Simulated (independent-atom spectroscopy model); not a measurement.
# Angle-resolved photoemission from 21 nm Bi₂Se₃ on Si

Simulated: angle-resolved photoelectron peak ratio of a uniform film on a substrate, with effective attenuation lengths from TPP-2M inelastic mean free paths (nominal band gaps) corrected for elastic scattering by the single-scattering albedo, Dirac-Hartree-Slater cross sections, magic-angle geometry in the dipole approximation. Angles are from the surface normal. Film Bi₂Se₃ (6.52 g/cm³) on Si (2.33 g/cm³), photon energy 5414.7 eV, peaks Bi 3d5/2 (film) and Si 1s (substrate).

Attenuation lengths: 4.35 nm for the film peak in the film, 5.33 nm for the substrate peak in the film and 6.42 nm in the substrate.

The ratio is R = R∞·[1 − exp(−d/(L_f cos θ))]/exp(−d/(L_s cos θ)), with L_f and L_s the first two lengths and R∞ = 1.077 the ratio of the bulk signals, which holds the third.

```
emission angle (°)  film/substrate ratio
                 0                  54.9
                10                  58.4
                20                  70.9
                30                   101
                40                   184
                45                   283
```
